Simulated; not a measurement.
LiSiN:
Space group P6₃mc (No. 186); a = b = 2.816 Å, c = 9.229 Å, α = β = 90.00°, γ = 120.00°

| atom | site | symmetry | x | y | z |
|---|---|---|---|---|---|
| Li | 2b | 3m. | 0.3333 | 0.6667 | 0.2700 |
| Si | 2a | 3m. | 0.0000 | 0.0000 | 0.0145 |
| N | 2b | 3m. | 0.6667 | 0.3333 | 0.1063 |

This is the PBEsol-relaxed structure.

All from the unnamed program at the PBEsol level (PAW), unless another level is named. Estimate the smallest direct gap on the standard path.

1.23 eV.

Next, the hole effective mass?

0.19, 0.19, 0.46 mₑ (principal values).

What about the formation energy from the elements (no fitted shifts)?

-711 meV/atom.

What about the conduction-band minimum?

at M (3 equivalent valleys).

Space group P6_3mc. The start of the workflow was typed in or built on a structure type; neither database checked (COD, Materials Project) lists it. Whether it is the stable phase at ambient conditions was not checked. The cell was relaxed with PBEsol under the symmetry of its start; its stability against distortions is not shown here. The references are the lowest solids computed at this level, not always the standard phases (solids in place of the gases).

Potentials: the earlier of the program's two PAW sets. The files were generated under PBE; for other functionals the program regenerates the frozen cores, and for LDA and PBEsol the local potential too.
